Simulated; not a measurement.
Input file:

```yaml
crystal:
  lattice:
    - [0.0, 4.0760911847, 4.0760911847]
    - [4.0760911847, 0.0, 4.0760911847]
    - [4.0760911847, 4.0760911847, 0.0]
  atoms:
    - { symbol: Cs, position: [0.0, 0.0, 0.0] }
    - { symbol: Hg, position: [0.25, 0.25, 0.25] }
    - { symbol: Hg, position: [0.75, 0.75, 0.75] }
    - { symbol: Hg, position: [0.5, 0.5, 0.5] }
basis:
  ecutwfc: 420
kpoints:
  mp_grid: { grid: [10, 10, 10] }
hamiltonian:
  xc: pbe
scf:
  occupations: { method: gaussian, width: 0.1 }
output:
  forces: true
  stress: true
  eigenvalues: true
```

Run as
```bash
dft run input.yaml --threads 1 --pin off --max-ram 1331MiB --backend cpu --events-out ev --progress --plain --runs-dir out
```

These are results of DFT PBE, scalar-relativistic, plane waves, PAW, not measurements.

Part of what the program printed, abridged (iterations and final results):

```
SCF iter   1: F=—  HF=-47111.702406 eV  |F-HF|=—  |Δ(HF+E_count)|=         —  Δρ=1.75e-3  dr2=3.48e-3  ethr=1.77e-3  ⟨swp⟩=7.9  Hψ=7802  notcnv=0  defer=2
SCF iter   2: F=—  HF=-47111.704326 eV  |F-HF|=—  |Δ(HF+E_count)|=   1.92e-3  Δρ=1.08e-3  dr2=1.64e-3  ethr=5.04e-6  ⟨swp⟩=2.3  Hψ=3411  notcnv=0  defer=3
SCF iter   3: F=—  HF=-47111.704332 eV  |F-HF|=—  |Δ(HF+E_count)|=   6.65e-6  Δρ=3.06e-4  dr2=1.37e-4  ethr=2.37e-6  ⟨swp⟩=2.0  Hψ=2731  notcnv=0  defer=3
SCF iter   4: F=—  HF=-47111.704369 eV  |F-HF|=—  |Δ(HF+E_count)|=   3.62e-5  Δρ=1.24e-4  dr2=3.15e-5  ethr=1.98e-7  ⟨swp⟩=2.7  Hψ=3277  notcnv=0  defer=3
SCF iter   5: F=—  HF=-47111.704376 eV  |F-HF|=—  |Δ(HF+E_count)|=   7.77e-6  Δρ=2.89e-5  dr2=1.92e-6  ethr=4.57e-8  ⟨swp⟩=3.0  Hψ=2971  notcnv=0  defer=4
SCF iter   6: F=—  HF=-47111.704377 eV  |F-HF|=—  |Δ(HF+E_count)|=   7.66e-7  Δρ=9.45e-6  dr2=1.41e-7  ethr=2.79e-9  ⟨swp⟩=2.0  Hψ=2915  notcnv=0  defer=4
SCF iter   7: F=-47111.704377 eV  HF=-47111.704377 eV  |F-HF|=3.16e-9  |Δ(HF+E_count)|=   8.58e-8  Δρ=2.60e-6  dr2=1.16e-8  ethr=1.45e-10  ⟨swp⟩=8.3  Hψ=7825  notcnv=0
SCF 1 converged in 7 iterations: F = -47111.704377 eV  dr2 = 1.16e-8
SCF converged after 7 iterations
Free energy (F): -47111.704377 eV
Harris-Foulkes:  -47111.704377 eV  (|F-HF|=3.16e-9)
Internal energy: -47111.681505 eV  (E = F + TS)
E sigma→0 (E₀):  -47111.692941 eV
Entropy (-TS):   -0.022872 eV (-5.718 meV/atom)
Fermi energy:    10.167905 eV
--- Per-component energies (eV) ---
  E_band       = -1476.520046
  E_kinetic    = 1959.816827
  E_local      = -9848.486260  (includes V_loc(G=0)·N_el)
  E_nonlocal   = 247.248979
  E_hartree    = 4216.789048
  E_xc         = -836.921032
  E_vxc        = -914.702047  (∫ρ·V_xc dr)
  E_paw        = -34903.487685  (= ΣΔE_a)
  E_vpaw       = -1353.970973  (= ΣTr[D̂ρ^β])
  E_aug_tail   = 0.002780  (compensation charges beyond the density's cutoff)
  E_ewald      = -7946.644161
  E_smearing   = -0.022872  (= −TS)
--- Forces (eV/Å), atoms counted from 1 ---
  atom   1  Cs     0.00000000     0.00000000     0.00000000
  atom   2  Hg     0.00000000     0.00000000     0.00000000
  atom   3  Hg     0.00000000     0.00000000     0.00000000
  atom   4  Hg     0.00000000     0.00000000     0.00000000
--- Stress (GPa, compression-positive) ---
        2.065190       0.000000       0.000000
        0.000000       2.065190       0.000000
        0.000000       0.000000       2.065190
  P = ⅓ Tr σ = 2.0652 GPa (20.652 kbar)
--- Band table (eV; the first three rows and the last of 47) ---
  k-point 0: bands = ["-105.1223", "-105.1223", "-104.9131", "-53.5662", "-53.5662", "-53.5662", "-53.5658", "-53.5658", "-53.5658", "-53.3535", "-53.3535", "-53.3535", "-12.4187", "0.4822", "0.4822", "0.4822", "2.6631", "2.6631", "2.8949", "2.8949", "2.8949", "3.1268", "3.1268", "3.1268", "3.2120", "3.2120", "3.2263", "3.3515", "3.3515", "3.3515", "3.3616", "3.3616", "7.4240", "9.0996", "10.6695", "10.6695", "10.6695", "12.2299", "12.2299", "12.2299", "14.1944", "14.1944"]
  k-point 1: bands = ["-105.1223", "-105.1223", "-104.9131", "-53.5662", "-53.5662", "-53.5662", "-53.5658", "-53.5658", "-53.5658", "-53.3535", "-53.3535", "-53.3535", "-12.4181", "0.4582", "0.4820", "0.4820", "2.6810", "2.6810", "2.8916", "2.8916", "2.9081", "3.0406", "3.1027", "3.1027", "3.1973", "3.1973", "3.3364", "3.3573", "3.3573", "3.3795", "3.3795", "3.3997", "7.2927", "8.8794", "10.6591", "10.6591", "10.7576", "12.1536", "12.1536", "12.8523", "14.4733", "14.4733"]
  k-point 2: bands = ["-105.1223", "-105.1223", "-104.9131", "-53.5661", "-53.5661", "-53.5661", "-53.5658", "-53.5658", "-53.5658", "-53.3535", "-53.3535", "-53.3535", "-12.4165", "0.4030", "0.4815", "0.4815", "2.7292", "2.7292", "2.8700", "2.8836", "2.8836", "2.9696", "3.0498", "3.0498", "3.1709", "3.1709", "3.3468", "3.3468", "3.3945", "3.4282", "3.4282", "3.6918", "6.9428", "8.4199", "10.5866", "10.5866", "11.2987", "12.1295", "12.1295", "14.1137", "14.6302", "15.1415"]
  k-point 46: bands = ["-105.1223", "-105.1223", "-104.9131", "-53.5662", "-53.5662", "-53.5660", "-53.5659", "-53.5657", "-53.5657", "-53.3535", "-53.3535", "-53.3535", "-12.4103", "0.3604", "0.4297", "0.4928", "2.7815", "2.7839", "2.7843", "2.7923", "2.8871", "2.8988", "2.9498", "3.0177", "3.0991", "3.1400", "3.2551", "3.2900", "3.3336", "3.3893", "3.4864", "5.9714", "6.1180", "6.2606", "9.2677", "11.2157", "12.1823", "13.1562", "13.7765", "14.1787", "15.4583", "15.6135"]
```

The calculation finished and met its thresholds.

It took 25 s on 1 thread of Arm Neoverse N1 (shared host), peak memory 0.49 GiB.

Spin–orbit coupling is left out, which can shift energies with elements as heavy as these.